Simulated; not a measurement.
LaN (rock salt, Fm-3m), plane-wave PAW PBE, all energies at zero smearing, with the estimated change up to a 700 eV cutoff added, with one set of potentials and settings (totals compare only within such a set). Cell of 2 atoms (1 La, 1 N): -6636.655 eV.

| element | reference phase | E (eV/atom) |
|---|---|---|
| La | P6_3/mmc, 4 atoms in the cell | -6250.0953 |
| N | Pa-3, 8 atoms in the cell | -384.0325 |

Formation energy per atom, worked out: (-6636.655 − 1×(-6250.0953) − 1×(-384.0325))/2 = -1.264 eV/atom (-122 kJ per mol of atoms), at 0 K, without zero-point energy or fitted corrections.

The workflow started from an entry of the Crystallography Open Database (COD). Its standing as an ambient phase is unchecked. The cell was relaxed with PBE under the symmetry of its start; whether a distortion lowers the energy is not shown. The references are the lowest solids computed at this level, not always the standard phases (solids in place of the gases). Spin–orbit coupling is left out wherever it is not named.

Potentials: the later of the program's two PAW sets.
